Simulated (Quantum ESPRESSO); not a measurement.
```
CELL_PARAMETERS angstrom
      3.17035     0.00000     0.00000
     -1.58517     2.74560     0.00000
      0.00000     0.00000    16.30000
ATOMIC_POSITIONS crystal
  Se 0.00000 0.00000 0.89569
  Se 0.00000 0.00000 0.10431
  Mo 0.33333 0.66667 0.00000
```

The PBEsol cell relaxed from Materials Project entry mp-1634 was given a biaxial strain of -3 % in the plane, and the atoms were relaxed again, with the Coulomb interaction truncated along z.

Q: What does PBEsol (Quantum ESPRESSO, PseudoDojo norm-conserving, 86 Ry, without SOC) give for the electronic structure near the Fermi level?

A: The PBEsol gap is indirect, 1.45 eV, from K to 50 % of the way from K to Γ; the smallest direct gap is 1.93 eV. The valence-band maximum lies 5.23 eV below the vacuum level. Spin-orbit splittings are left out.
